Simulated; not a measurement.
Bi (A7 type, space group R-3m)

```
CELL_PARAMETERS angstrom
      2.26661     1.30863     3.88456
     -2.26661     1.30863     3.88456
      0.00000    -2.61726     3.88456
ATOMIC_POSITIONS crystal
  Bi 0.23718 0.23718 0.23718
  Bi 0.76282 0.76282 0.76282
```

In this cell atom 1 (Bi, nearest neighbour Bi at 3.091 Å; its periodic images, 4.53 Å or more away, move with it) is moved by s along Cartesian [111], unit vector (0.577, 0.577, 0.577); all other atoms and the cell stay fixed.

Calculation: PBE-D3(BJ) (plane waves to 420 eV, PAW, scalar-relativistic). k mesh 10×10×10 (Γ-centred), Fermi-Dirac smearing 0.05 eV. Energies are smeared free energies. With partly filled bands, energies and forces of such displacements shift with the k mesh and the smearing. Bi was relaxed with its symmetry unable to fall. Spin-orbit coupling is left out, though Bi is heavy. The zero of ΔE is the undisplaced structure. The last digit holds for this mesh only.

```tsv
s (Å)	ΔE (meV/cell)
-0.620	978.4
-0.496	568.7
-0.372	283.2
-0.248	107.7
-0.124	21.7
0.000	0.0
0.124	14.2
0.248	31.4
0.372	44.0
0.496	79.9
0.620	164.9
```

Question: What force constant k = d²E/ds² at s = 0 does the table give?

Answer: 2.4 eV/Å². It is the second difference of the nearest points, corrected with the next pair.

Question: With k = 2.31 eV/Å² from the forces, is the well harmonic out to s = 0.620 Å?

Answer: ½ks² = 443 meV/cell against the computed 165 meV/cell, so the well is softer than harmonic there.

(For displaced atoms, the force is minus the slope of the energy, and its curvature is a force constant, which sets phonon frequencies.)
